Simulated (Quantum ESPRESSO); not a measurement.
CsPbCl$_{3}$, space group R32 (No. 155):

```yaml
crystal:
  lattice:
    - [4.00316, 2.31122, 3.29556]
    - [-4.00316, 2.31122, 3.29556]
    - [0.00000, -4.62245, 3.29556]
  atoms:
    - { symbol: Cs, position: [0.50000, 0.50000, 0.50000] }
    - { symbol: Pb, position: [0.00000, 0.00000, 0.00000] }
    - { symbol: Cl, position: [0.50000, 0.01860, 0.98140] }
    - { symbol: Cl, position: [0.98140, 0.50000, 0.01860] }
    - { symbol: Cl, position: [0.01860, 0.98140, 0.50000] }
```
Geometry: a computed entry of the Materials Project; it was not checked against measured cells. It is CsPbCl3 in R32; whether this form has been observed was not checked. Stability against distortions was not tested.

| site | Wyckoff letter | site symmetry |
|---|---|---|
| Cs | b | 32 |
| Pb | a | 32 |
| Cl | e | 2 |

Cores are frozen. Against all-electron runs on small test molecules, this scheme's |Vzz| missed by −3 to −9 % on Cl. Cs, Pb had no test against all-electron runs. Spin–orbit coupling is left out, a limit on Cs, Pb.

**Question.** Where does symmetry force the field gradient to vanish or to be axial, and what does a PBE PAW density (pw.x of a modified build of Quantum ESPRESSO, JTH datasets) with the all-electron reconstruction of Petrilli and co-workers give?

**Answer.** 
```json
[
 {"site": "Cs", "by symmetry": "axial, η = 0 (an axis of order 3 or more)", "Vzz (a.u.)": "0.033", "η_Q": "0.00"},
 {"site": "Pb", "by symmetry": "axial, η = 0 (an axis of order 3 or more)", "Vzz (a.u.)": "-0.023", "η_Q": "0.00"},
 {"site": "Cl", "by symmetry": "η is free", "Vzz (a.u.)": "0.865", "η_Q": "0.03"}
]
```
